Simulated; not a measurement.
A relaxation computed with an electronic-structure code, from input to last step.

```yaml
crystal:
  lattice:
    - [4.71749, 0.0, 0.0]
    - [0.0, 4.261608, 0.0]
    - [-0.100227, 0.0, 11.976339]
  atoms:
    - { symbol: Sn, position: [0.587351, 0.5, 0.379353] }
    - { symbol: Sn, position: [0.885558, 0.5, 0.87723] }
    - { symbol: Sn, position: [0.383382, 0.0, 0.623362] }
    - { symbol: Sn, position: [0.122424, 0.0, 0.112744] }
    - { symbol: Te, position: [0.019487, 0.0, 0.356887] }
    - { symbol: Se, position: [0.505365, 0.5, 0.148307] }
    - { symbol: Se, position: [0.997512, 0.5, 0.650631] }
    - { symbol: Se, position: [0.498921, 0.0, 0.851485] }
basis:
  ecutwfc: 420
kpoints:
  mp_grid: { grid: [6, 6, 4] }
hamiltonian:
  xc: pbe
  dispersion: d3bj
scf:
  occupations: { method: gaussian, width: 0.02 }
output:
  forces: true
  stress: true
  eigenvalues: true
  write_density: true
  write_potential: true
  elf: true
  volumetric_format: npy
relax:
  adjacent_minimum: "off"
  f_tol: 0.005
  max_steps: 80
  cell: { stress_tol: 0.05 }
```

```bash
dft run input.yaml --threads 2 --pin off --max-ram 5120MiB --backend cpu --events-out ev --progress --plain --runs-dir out
```

Computed with an electronic-structure code, DFT PBE+D3(BJ), scalar-relativistic, plane waves, PAW.

Of 11 frames 10 are shown, positions in Å and forces in eV/Å; the SCF threshold varies from step to step. Steps run on the plane waves of an earlier cell, with a Pulay correction in the pressure. The basis is chosen afresh for the last frame, the zero of the energies, and at times for earlier ones too; energy and pressure step there, also at an unchanged geometry.

```xyz
8
Lattice="4.7175 0.0000 0.0000 0.0000 4.2616 0.0000 -0.1002 0.0000 11.9763" Properties=species:S:1:pos:R:3:forces:R:3 pbc="T T T" step=1 free_energy_over_end_meV_per_atom=13.44 pressure_GPa=-0.66
Sn    2.7328    2.1308    4.5433   -0.0831    0.0000   -0.0738
Sn    4.0897    2.1308   10.5060   -0.0258    0.0000   -0.1078
Sn    1.7461    0.0000    7.4656    0.0225    0.0000    0.0504
Sn    0.5662    0.0000    1.3503    0.0850    0.0000    0.0671
Te    0.0562    0.0000    4.2742   -0.0179    0.0000    0.1027
Se    2.3692    2.1308    1.7762    0.1111    0.0000   -0.0138
Se    4.6405    2.1308    7.7922   -0.0553    0.0000   -0.0819
Se    2.2683    0.0000   10.1977   -0.0365    0.0000    0.0570
8
Lattice="4.6456 0.0000 0.0338 0.0000 4.2282 0.0000 -0.0129 0.0000 11.8509" Properties=species:S:1:pos:R:3:forces:R:3 pbc="T T T" step=2 free_energy_over_end_meV_per_atom=9.04 pressure_GPa=0.09
Sn    2.6757    2.1141    4.5545   -0.1412    0.0000   -0.0349
Sn    4.0402    2.1141   10.3231    0.1202    0.0000    0.1264
Sn    1.7616    0.0000    7.3938   -0.0230    0.0000   -0.0826
Sn    0.7131    0.0000    1.4278   -0.0665    0.0000   -0.2164
Te    0.0597    0.0000    4.3247    0.2542    0.0000    0.1070
Se    2.5367    2.1141    1.7756   -0.0834    0.0000    0.0851
Se    4.5416    2.1141    7.6084   -0.0062    0.0000    0.0551
Se    2.2023    0.0000   10.1309   -0.0541    0.0000   -0.0399
8
Lattice="4.6317 0.0000 0.0347 0.0000 4.2329 0.0000 -0.0102 0.0000 11.8118" Properties=species:S:1:pos:R:3:forces:R:3 pbc="T T T" step=3 free_energy_over_end_meV_per_atom=5.72 pressure_GPa=-0.35
Sn    2.6646    2.1165    4.5213   -0.0717    0.0000   -0.0188
Sn    4.0651    2.1165   10.3427    0.0374    0.0000    0.0289
Sn    1.7699    0.0000    7.3714    0.0039    0.0000   -0.0551
Sn    0.6576    0.0000    1.3659   -0.0257    0.0000   -0.0449
Te    0.0892    0.0000    4.3035    0.0901    0.0000   -0.0092
Se    2.4736    2.1165    1.7488   -0.0118    0.0000    0.0255
Se    4.5475    2.1165    7.6217   -0.0222    0.0000    0.0657
Se    2.2186    0.0000   10.1110   -0.0001    0.0000    0.0079
8
Lattice="4.5530 0.0000 0.0360 0.0000 4.2193 0.0000 -0.0054 0.0000 11.6059" Properties=species:S:1:pos:R:3:forces:R:3 pbc="T T T" step=4 free_energy_over_end_meV_per_atom=0.65 pressure_GPa=-0.23
Sn    2.5769    2.1096    4.4043   -0.0030    0.0000    0.0392
Sn    4.0744    2.1096   10.2748   -0.0292    0.0000   -0.0177
Sn    1.7824    0.0000    7.2508    0.0406    0.0000   -0.0275
Sn    0.5638    0.0000    1.2291   -0.0019    0.0000    0.0808
Te    0.1108    0.0000    4.2091   -0.0665    0.0000   -0.1100
Se    2.3703    2.1096    1.6452    0.0786    0.0000   -0.0063
Se    4.4911    2.1096    7.5539   -0.0429    0.0000    0.0334
Se    2.2209    0.0000   10.0000    0.0242    0.0000    0.0081
8
Lattice="4.5218 0.0000 0.0289 0.0000 4.2228 0.0000 -0.0227 0.0000 11.5614" Properties=species:S:1:pos:R:3:forces:R:3 pbc="T T T" step=5 free_energy_over_end_meV_per_atom=0.05 pressure_GPa=-0.01
Sn    2.5360    2.1114    4.3873   -0.0034    0.0000    0.0522
Sn    4.0418    2.1114   10.2504   -0.0224    0.0000   -0.0576
Sn    1.7703    0.0000    7.2096   -0.0091    0.0000    0.0205
Sn    0.5541    0.0000    1.2111    0.0315    0.0000    0.0640
Te    0.0945    0.0000    4.1766   -0.0406    0.0000   -0.0460
Se    2.3698    2.1114    1.6326    0.0102    0.0000   -0.0128
Se    4.4347    2.1114    7.5272    0.0199    0.0000    0.0037
Se    2.1951    0.0000    9.9665    0.0138    0.0000   -0.0241
8
Lattice="4.5141 0.0000 0.0128 0.0000 4.2250 0.0000 -0.0633 0.0000 11.5925" Properties=species:S:1:pos:R:3:forces:R:3 pbc="T T T" step=7 free_energy_over_end_meV_per_atom=-0.20 pressure_GPa=0.02
Sn    2.4994    2.1125    4.4120    0.0122    0.0000   -0.0302
Sn    4.0087    2.1125   10.2380    0.0207    0.0000    0.0354
Sn    1.7435    0.0000    7.2304    0.0188    0.0000   -0.0045
Sn    0.5499    0.0000    1.2259   -0.0110    0.0000    0.0060
Te    0.0670    0.0000    4.1786   -0.0265    0.0000   -0.0174
Se    2.3556    2.1125    1.6360    0.0420    0.0000    0.0525
Se    4.4095    2.1125    7.5225   -0.0182    0.0000   -0.0238
Se    2.1694    0.0000    9.9779   -0.0379    0.0000   -0.0180
8
Lattice="4.5078 0.0000 0.0230 0.0000 4.2214 0.0000 -0.0373 0.0000 11.6013" Properties=species:S:1:pos:R:3:forces:R:3 pbc="T T T" step=8 free_energy_over_end_meV_per_atom=-0.33 pressure_GPa=0.03
Sn    2.4940    2.1107    4.4223    0.0028    0.0000    0.0086
Sn    4.0297    2.1107   10.2551   -0.0025    0.0000   -0.0026
Sn    1.7677    0.0000    7.2395   -0.0061    0.0000   -0.0235
Sn    0.5564    0.0000    1.2290    0.0102    0.0000    0.0190
Te    0.0669    0.0000    4.1778    0.0001    0.0000   -0.0004
Se    2.3705    2.1107    1.6565   -0.0057    0.0000   -0.0204
Se    4.4165    2.1107    7.5328    0.0045    0.0000    0.0075
Se    2.1802    0.0000    9.9842   -0.0032    0.0000    0.0119
8
Lattice="4.5079 0.0000 0.0213 0.0000 4.2283 0.0000 -0.0416 0.0000 11.5945" Properties=species:S:1:pos:R:3:forces:R:3 pbc="T T T" step=9 free_energy_over_end_meV_per_atom=-0.36 pressure_GPa=-0.02
Sn    2.4977    2.1142    4.4198    0.0060    0.0000   -0.0041
Sn    4.0214    2.1142   10.2485   -0.0032    0.0000   -0.0007
Sn    1.7598    0.0000    7.2293   -0.0035    0.0000    0.0043
Sn    0.5601    0.0000    1.2321    0.0025    0.0000   -0.0053
Te    0.0688    0.0000    4.1775   -0.0071    0.0000    0.0056
Se    2.3711    2.1142    1.6515   -0.0014    0.0000    0.0013
Se    4.4127    2.1142    7.5266    0.0025    0.0000    0.0011
Se    2.1733    0.0000    9.9782    0.0042    0.0000   -0.0023
8
Lattice="4.5045 0.0000 0.0213 0.0000 4.2294 0.0000 -0.0417 0.0000 11.5981" Properties=species:S:1:pos:R:3:forces:R:3 pbc="T T T" step=10 free_energy_over_end_meV_per_atom=-0.36 pressure_GPa=0.00
Sn    2.4982    2.1147    4.4188   -0.0033    0.0000    0.0011
Sn    4.0181    2.1147   10.2517   -0.0009    0.0000   -0.0006
Sn    1.7574    0.0000    7.2327    0.0010    0.0000   -0.0020
Sn    0.5593    0.0000    1.2321    0.0020    0.0000    0.0002
Te    0.0689    0.0000    4.1801    0.0022    0.0000   -0.0013
Se    2.3701    2.1147    1.6509   -0.0017    0.0000    0.0008
Se    4.4081    2.1147    7.5299   -0.0006    0.0000    0.0000
Se    2.1710    0.0000    9.9812    0.0013    0.0000    0.0018
8
Lattice="4.5045 0.0000 0.0213 0.0000 4.2294 0.0000 -0.0417 0.0000 11.5981" Properties=species:S:1:pos:R:3:forces:R:3 pbc="T T T" step=11 free_energy_over_end_meV_per_atom=0.00 pressure_GPa=0.00
Sn    2.4982    2.1147    4.4188   -0.0034    0.0000    0.0014
Sn    4.0181    2.1147   10.2517   -0.0008    0.0000   -0.0003
Sn    1.7574    0.0000    7.2327    0.0012    0.0000   -0.0023
Sn    0.5593    0.0000    1.2321    0.0018    0.0000    0.0001
Te    0.0689    0.0000    4.1801    0.0022    0.0000   -0.0012
Se    2.3701    2.1147    1.6509   -0.0015    0.0000    0.0006
Se    4.4081    2.1147    7.5299   -0.0008    0.0000   -0.0003
Se    2.1710    0.0000    9.9812    0.0012    0.0000    0.0020
```

Time: 11 min on 2 threads of Arm Neoverse V1 (shared host), peak memory 0.98 GiB.

An atom lies near a switch of its D3 coefficient C6 between reference coordination numbers, so the dispersion energy changes steeply there and can make or shift the minimum.